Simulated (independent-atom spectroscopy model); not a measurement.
## MgCd₅: ion backscattering

Material: MgCd₅, density 7.52 g/cm³ (from a DFT-relaxed cell). Calculated for a thin film: kinematic factor at the mean atomic weight, Rutherford cross section in the laboratory frame with L'Ecuyer screening, area = atoms × cross section. Energy loss, isotope splitting and nuclear resonances are left out, resolution is ideal, and atoms about as light as the ion give no peak.

Conditions: 2 MeV ⁴He ions, scattering angle 170°.

```
energy (keV)  assignment  relative intensity  kinematic factor  cross section (b/sr)
        1034          Mg                 1.2            0.5170                 0.179
        1736          Cd               100.0            0.8681                  3.00
```
